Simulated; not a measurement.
TaAs4Ge2:
```
CELL_PARAMETERS angstrom
      3.76559     0.00000     0.00000
     -1.88279     3.26110     0.00000
      0.00000     0.00000    47.00000
ATOMIC_POSITIONS crystal
  As 0.33333 0.66667 0.39173
  Ge 0.66667 0.33333 0.41604
  As 0.66667 0.33333 0.46824
  Ta 0.00000 0.00000 0.50000
  As 0.66667 0.33333 0.53176
  Ge 0.66667 0.33333 0.58396
  As 0.33333 0.66667 0.60827
```
Free-standing layer in the xy plane with vacuum along z and no interaction between images.

Relaxed with PBE. Special points in fractions of this cell's reciprocal vectors: Γ (0.000, 0.000, 0.000); M (0.500, 0.000, 0.000); K (0.333, 0.333, 0.000).

**Question.** List the band energies nearest the Fermi level at these points for plane-wave PAW PBE with spin–orbit coupling.

**Answer.** In eV from the Fermi level; about four levels below and three above (degenerate sets whole), none deeper than 8.9 eV; points with the same levels are listed once.

| k | below | above |
|---|---|---|
| Γ | -0.50 -0.50 -0.31 -0.31 | 0.39 0.39 1.33 1.33 |
| M | -0.71 -0.71 -0.38 -0.38 | 1.02 1.02 1.35 1.35 |
| K | -1.68 -1.67 -1.64 -1.53 | 0.48 0.90 0.93 |

Space group P-6m2 (MA2Z4 (prismatic core, outer Z over the empty site)-type). The layer was typed in or built on a layer type; whether it exists free-standing was not checked. Symmetry was held in the PBE relaxation; whether a distortion lowers the energy is not shown. The workflow began spin-polarised and lost its moments. The levels are those of the non-magnetic state. The cell computed holds one Ta atom, so antiferromagnetic order between Ta atoms was not within reach.

Potentials: the later of the program's two PAW sets.
